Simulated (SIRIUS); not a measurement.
Consider a self-consistent single point of WSe2 (P2_1/m, 6 atoms in the cell; from Materials Project mp-1821, changed as shown).

```yaml
crystal:
  lattice:
    - [3.28673, 0.00000, 0.00000]
    - [-1.65996, 2.87514, 0.00000]
    - [0.00000, 0.00000, 13.73719]
  atoms:
    - { symbol: W, position: [0.66667, 0.33333, 0.75000] }
    - { symbol: W, position: [0.33333, 0.66667, 0.25000] }
    - { symbol: Se, position: [0.33333, 0.66667, 0.87100] }
    - { symbol: Se, position: [0.66667, 0.33333, 0.12900] }
    - { symbol: Se, position: [0.66667, 0.33333, 0.37100] }
    - { symbol: Se, position: [0.33333, 0.66667, 0.62900] }
```

Computed with PBE, GBRV PBE ultrasoft pseudopotentials (plane waves; SIRIUS).

SIRIUS settings:

parameters.ngridk: 6 6 2
parameters.xc_functionals: [XC_GGA_X_PBE, XC_GGA_C_PBE]
parameters.gk_cutoff: 6.325 1/bohr
parameters.pw_cutoff: 14.143 1/bohr
parameters.smearing: fermi_dirac
parameters.smearing_width: 0.00183747 Ha
potentials: GBRV PBE ultrasoft pseudopotentials
parameters.electronic_structure_method: pseudopotential
parameters.num_bands: 31
parameters.num_mag_dims: 0
parameters.num_dft_iter: 100
parameters.energy_tol: 1e-07 Ha
parameters.density_tol: 1e-06
mixer.type: broyden2
mixer.beta: 0.7
mixer.use_hartree: false

Results:

* **Number of valence electrons**: 52
* **Number of bands**: 31
* **Number of k-points after the program's reduction**: 40
* **Number of plane waves (most at a k-point)**: 3776
* **Number of SCF iterations**: 32
* **FFT grid**: 30 × 32 × 120
* **Free energy E − TS**: -6706.6032 eV
* **Gap on the k-point mesh**: 1.24 eV
* **Pressure**: 2.12 GPa
* **Largest force (vector length)**: 0.403 eV/Å

Forces (eV/Å):
```csv
atom,Fx,Fy,Fz
W1,-0.047,-0.079,0.000
W2,0.047,0.079,0.000
Se3,0.024,0.040,0.400
Se4,-0.024,-0.040,-0.400
Se5,-0.024,-0.040,0.400
Se6,0.024,0.040,-0.400
```

Stress (GPa, positive for compression):
```
2.46  0.46  0.00
0.46  0.85  0.00
0.00  0.00  3.05
```

Gaps are taken between levels on the mesh.

For comparison: a first run was changed to give this one (lattice vector a scaled by 0.99), and from it to this one the free energy goes up by 3.3 meV/atom, the pressure goes from 0.85 to 2.12 GPa, the largest force goes from 0.289 to 0.403 eV/Å and the gap on the mesh goes from 1.223 to 1.238 eV.

Spin-orbit coupling is left out, which matters for bands and gaps with elements this heavy. The structure comes from a collection of computed structures, made at another level of theory; the collection holds predicted forms beside known ones.

Cost on one core: around 100 core-seconds (rough).
